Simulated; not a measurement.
What DFT gives for CsHgCl$_{3}$

```
Cs Hg Cl
1.0
     5.30856    0.06691    0.01288
     0.06691    5.34811    0.00574
     0.01288    0.00574    5.24410
Cs Hg Cl
1 1 3
Cartesian
  0.1593 5.1757 4.9628
  2.7414 2.8091 2.7460
  0.0905 2.6361 2.6517
  2.7715 5.2976 2.5094
  2.7653 2.8628 5.1695
```

Level: PBE, no spin polarisation; 420 eV; 4×4×4 (shifted by 0, 0, 0.5 steps) mesh; cold occupations (width 0.0454 eV); the program, fixed geometry.

(1) Metal or insulator? Give the gap.

(2) Is it stable against the elements?

(3) How is the charge shared?

(4) Which orbitals make up the band edges?

Origin: a known structure type with other elements, at an estimated volume, so it need not be a known compound. Caveats: an odd or shifted mesh can miss the band edges, so this level's true gap may be smaller; no spin-orbit coupling, which can shift this gap by tenths of an eV.

It took 58 s on 1 thread of Arm Neoverse V1 (shared host), peak memory 0.41 GiB, starting from a saved density. The time holds forces, stress, Bader, DOS, ELF.

Results:

(1) The gap on the k mesh is 0.27 eV; the mesh may miss the band edges, so the true gap of this level can be smaller.

(2) -1.16 eV an atom against the elements' usual phases (free molecules for gases, crystals otherwise, with no correction for O₂ or N₂), so it is bound against them; other compounds may still compete. Relaxing would lower it.

(3) Bader charges in e: Cs +0.87, Hg +0.86, Cl -0.59 to -0.56. In the mean Cs gives up most and Cl takes most.

(4) Within 0.7 eV of the edges, the states project mainly on Cl p (80 %) and Hg d (17 %) below the gap and on Hg s (60 %) and Cl p (26 %) above it.
